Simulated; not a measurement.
A starting guess for GaRh3C:

```yaml
crystal:
  lattice:
    - [4.01110, 0.00000, 0.00000]
    - [0.00000, 4.01110, 0.00000]
    - [0.00000, 0.00000, 4.01110]
  atoms:
    - { symbol: Ga, position: [0.00000, 0.00000, 0.00000] }
    - { symbol: Rh, position: [0.00000, 0.50000, 0.50000] }
    - { symbol: Rh, position: [0.50000, 0.00000, 0.50000] }
    - { symbol: Rh, position: [0.50000, 0.50000, 0.00000] }
    - { symbol: C, position: [0.50000, 0.50000, 0.50000] }
```

Task: What pressure does plane-wave PAW PBE find here?

Result: 5.2 GPa.

Task: Cell and atoms are relaxed under the start's symmetry. What changes?

Result: The volume grows by 2.3 % and the energy changes by -5 meV/atom; space group Pm-3m. Structure at the end of this first relaxation, on a coarse k-mesh:
```yaml
crystal:
  lattice:
    - [4.04125, 0.00000, 0.00000]
    - [0.00000, 4.04125, 0.00000]
    - [0.00000, 0.00000, 4.04125]
  atoms:
    - { symbol: Ga, position: [0.00000, 0.00000, 0.00000] }
    - { symbol: Rh, position: [0.00000, 0.50000, 0.50000] }
    - { symbol: Rh, position: [0.50000, 0.00000, 0.50000] }
    - { symbol: Rh, position: [0.50000, 0.50000, 0.00000] }
    - { symbol: C, position: [0.50000, 0.50000, 0.50000] }
```

The start of the workflow was typed in or built on a structure type; neither database checked (COD, Materials Project) lists it. Whether it is the stable phase at ambient conditions was not checked. Symmetry was held in the PBE relaxation; its stability against distortions is not shown here. The run is not spin-polarised.

Potentials: the earlier of the program's two PAW sets.
